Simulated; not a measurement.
One crystal and one scan (scan of one atom of the cell) at two levels, PBE (plane waves to 420 eV, PAW, scalar-relativistic) and r2SCAN (plane waves to 500 eV, PAW, scalar-relativistic), each from its own relaxed cell and on its own mesh. The cell shown is that of PBE.

Cu3N (ReO3 type, space group Pm-3m)

```yaml
crystal:
  lattice:
    - [3.82686, 0.00000, 0.00000]
    - [0.00000, 3.82686, 0.00000]
    - [0.00000, 0.00000, 3.82686]
  atoms:
    - { symbol: N, position: [0.00000, 0.00000, 0.00000] }
    - { symbol: Cu, position: [0.50000, 0.00000, 0.00000] }
    - { symbol: Cu, position: [0.00000, 0.00000, 0.50000] }
    - { symbol: Cu, position: [0.00000, 0.50000, 0.00000] }
```

Scan: atom 2 (Cu, nearest neighbour N at 1.913 Å; its periodic images, 3.8 Å or more away, move with it) is displaced along Cartesian x, direction (1.000, 0.000, 0.000) in Cartesian axes, by s. The other atoms stay.

Energies are smeared free energies. Cu3N is run without spin polarisation. Cu3N was relaxed with its symmetry unable to fall. (PBE) Left out: 4 of 11 points, with atoms too close for the PAW data. (r2SCAN) Left out: 4 of 11 points, with atoms too close for the PAW data. Both scans cover s from -0.342 to 0.342 Å.

ΔE (meV/cell), each from the undisplaced structure of its own level:

| s (Å) | PBE | r2SCAN |
|---|---|---|
| -0.342 | 1451 | withheld |
| -0.228 | 564 | 623 |
| -0.114 | 130 | 143 |
| 0.000 | 0 | 0 |
| 0.114 | 130 | 143 |
| 0.228 | 564 | 623 |
| 0.342 | 1451 | withheld |

**Question.** Estimate the r2SCAN value at 0.342 from the PBE value there and the ratio of the two levels in the two nearest given rows on that side of the minimum.

**Answer.** At 0.228 and 0.114 the ratio r2SCAN/PBE averages 1.102, which gives 1.102 × 1451 = 1599 meV/cell. The calculation gives 1599 meV/cell, +10.2 % against PBE.

(A displaced cell: forces are minus the slopes of the energy, force constants its curvatures, and phonons follow from these.)
